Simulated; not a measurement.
MgSe:
```
MgSe
1.0
    0.00000     2.73611     2.73611
    2.73611     0.00000     2.73611
    2.73611     2.73611     0.00000
Se Mg
1 1
Direct
  0.00000   0.00000   0.00000
  0.50000   0.50000   0.50000
```

Relaxed with r²SCAN. Special points in fractions of this cell's reciprocal vectors: Γ (0.000, 0.000, 0.000); X (0.500, 0.000, 0.500); U (0.625, 0.250, 0.625); K (0.375, 0.375, 0.750); L (0.500, 0.500, 0.500); W (0.500, 0.250, 0.750).

**Question.** List the band energies nearest the valence-band maximum at these points for the unnamed program at the r²SCAN level (PAW).

**Answer.** In eV from the valence-band maximum; about four levels below and three above (degenerate sets whole), none deeper than 8.9 eV; points with the same levels are listed once.

```csv
k,below,above
Γ,0.00 0.00 0.00,3.44 8.03 8.03 8.03
X,-4.25 -1.79 -1.79,2.48 4.56 12.75
U,-3.76 -3.28 -1.44,3.69 6.91 9.66
L,-4.91 -0.60 -0.60,4.52 6.72 6.72
W,-3.30 -3.30 -2.47,5.15 7.72 8.24 8.24
```

Space group Fm-3m (rock salt). The r²SCAN relaxation kept the symmetry of its start. Spin–orbit coupling is left out wherever it is not named.

Potentials: the later of the program's two PAW sets.
